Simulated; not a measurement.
Mn2Ge:
```xyz
6
Lattice="4.2445 0.0000 0.0000 -2.1223 3.6759 0.0000 0.0000 0.0000 5.2773" Properties=species:S:1:pos:R:3 pbc="T T T"
Mn     0.0000     0.0000     2.6386
Mn     0.0000     0.0000     0.0000
Mn     2.1223     1.2253     1.3193
Mn     0.0000     2.4506     3.9579
Ge     2.1223     1.2253     3.9579
Ge     0.0000     2.4506     1.3193
```
The run is spin-polarised; directions of the spins, atom by atom: ↑ ↑ ↑ ↑ ↓ ↓.

Relaxed with r²SCAN. Special points in fractions of this cell's reciprocal vectors: Γ (0.000, 0.000, 0.000); M (0.500, 0.000, 0.000); K (0.333, 0.333, 0.000); A (0.000, 0.000, 0.500); L (0.500, 0.000, 0.500); H (0.333, 0.333, 0.500).

Problem. List the band energies nearest the Fermi level at these points for the unnamed program at the r²SCAN level (PAW).

Solution. In eV from the Fermi level; about four levels below and three above (degenerate sets whole), none deeper than 8.9 eV; points with the same levels are listed once.

```csv
k,below,above
Γ ↑,-1.28 -1.03 -1.03 -0.37,1.61 2.43 2.47 2.47
M ↑,-1.69 -1.42 -1.12 -1.07,0.26 1.44 3.05
K ↑,-1.91 -1.61 -1.61 -1.15,0.16 0.16 0.72 0.72
A ↑,-1.58 -1.58 -1.58 -1.58,0.77 0.77 2.91 2.91 2.91 2.91
L ↑,-1.85 -1.85 -1.23 -1.23,0.69 0.69 2.14 2.14
H ↑,-1.40 -1.40 -0.56 -0.56,4.81 4.81 5.67 5.67
Γ ↓,-1.06 -1.06 -0.93 -0.93,1.40 1.53 1.53
M ↓,-2.16 -2.15 -0.49 -0.39,0.37 0.62 0.69
K ↓,-1.61 -0.58 -0.30 -0.30,0.73 1.05 1.05 1.05
A ↓,-0.72 -0.72 -0.72 -0.72,0.90 0.90 2.20 2.20 2.20 2.20
L ↓,-0.74 -0.74 -0.24 -0.24,0.89 0.89 1.13 1.13
H ↓,-0.23 -0.23 -0.21 -0.21,0.64 0.64 1.00 1.00
```

Space group P6_3/mmc. The first step of the workflow began from a Materials Project structure, measured or hypothetical; the Crystallography Open Database copy checked does not list it. Its standing as an ambient phase is unchecked. The cell was relaxed with r²SCAN under the symmetry of its start; its stability against distortions is not shown here. Magnetic state: ferromagnetic, chosen from 3 collinear starts compared on coarse meshes (ties went to the first, and starts can fall back to one state), not a proven ground state. The program gave a warning on the electronic state, which may not be the lowest. Scalar-relativistic: spin–orbit coupling is off unless named, which matters more the heavier the elements.

Potentials: the later of the program's two PAW sets.
